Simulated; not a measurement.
The cell whose phonons are given is a generated cell of Ag: the first start was made by placing the elements on the sites of a structure type, and the end was not matched to a known phase here, so it may be hypothetical. Known forms of Ag include space group No. 225.

Phonons of a relaxed structure of Ag by density-functional perturbation theory (low response-accuracy setting, no LO–TO term) at Γ and zone-boundary points with q components 0 or ½ of the primitive reciprocal vectors. These are PBEsol (plane waves to 420 eV, PAW, scalar-relativistic) values and carry that method's errors. Γ-centred k-mesh 20×20×10, Fermi–Dirac smearing 0.05 eV. The values are rounded to 5 cm⁻¹; in metals and narrow-gap cells they move by 10 % and more with mesh and smearing.

```xyz
2
Lattice="2.8558 0.0000 0.0000 -1.4279 2.4732 0.0000 0.0000 0.0000 4.7232" Properties=species:S:1:pos:R:3 pbc="T T T"
Ag     0.0000     1.6488     1.1808
Ag     1.4279     0.8244     3.5424
```

Space group P6₃/mmc (No. 194), hcp (Mg type).

| q | wavenumbers (cm⁻¹; i marks imaginary) |
|---|---|
| Γ | 0 (×3), 65 (×2), 170 |
| M (½, 0, 0) | 80, 90, 115, 135, 160, 175 |
| A (0, 0, ½) | 50 (×4), 125 (×2) |
| L (½, 0, ½) | 95 (×2), 100 (×2), 175 (×2) |

No instability shows at these points (nothing beyond 15i cm⁻¹, the threshold used here). Other wavevectors were not sampled, so this does not prove stability.

No spin polarisation in the result.
